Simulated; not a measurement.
Si:
```xyz
4
Lattice="5.4046 0.0000 0.0000 0.0000 5.4046 0.0000 0.0000 0.0000 26.0000" Properties=species:S:1:pos:R:3 pbc="T T F"
Si     4.3029     2.7023    13.0000
Si     1.1016     2.7023    13.0000
Si     2.7023     4.3029    13.0000
Si     2.7023     1.1016    13.0000
```
Free-standing layer in the xy plane with vacuum along z and no interaction between images.

Relaxed with r²SCAN+D4.

Q: All from r²SCAN+D4 in a plane-wave PAW code, unless another level is named. Give the electronic character.

A: metallic.

Q: Predict the work function.

A: 4.81 eV.

Space group P4/mmm. The layer was typed in or built on a layer type; whether it exists free-standing was not checked. It is flat by the symmetry kept. Symmetry was held in the r²SCAN+D4 relaxation; whether a distortion lowers the energy is not shown.

Potentials: the later of the program's two PAW sets.
